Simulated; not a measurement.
Task: CaH$_{2}$O$_{2}$ in space group P-3m1 (No. 164; Ca on 1a, H on 2d, O on 2d) is relaxed with LDA in a plane-wave PAW code. What lattice parameters of the conventional cell result?

Result: a = 3.498 Å, c = 4.618 Å.

Task: Give the free coordinates with the occupied sites.

Result: In one choice of origin and axes:

```
atom  site  symmetry       x       y       z
----  ----  --------  ------  ------  ------
Ca      1a      -3m.  0.0000  0.0000  0.0000
H       2d       3m.  0.3333  0.6667  0.4578
O       2d       3m.  0.3333  0.6667  0.2461
```

Task: Is it a metal or does it have a gap at this level?

Result: A gap of 4.35 eV, direct.

The first step of the workflow began from a Materials Project structure, measured or hypothetical; the Crystallography Open Database files this formula in space group No. 164, but the cells were not matched. Whether it is the stable phase at ambient conditions was not checked. The LDA relaxation kept the symmetry of its start; its stability against distortions is not shown here. A crystal of weakly bound layers computed without a dispersion correction: the cell and the soft elastic constants depend strongly on that.

Potentials: the later of the program's two PAW sets.
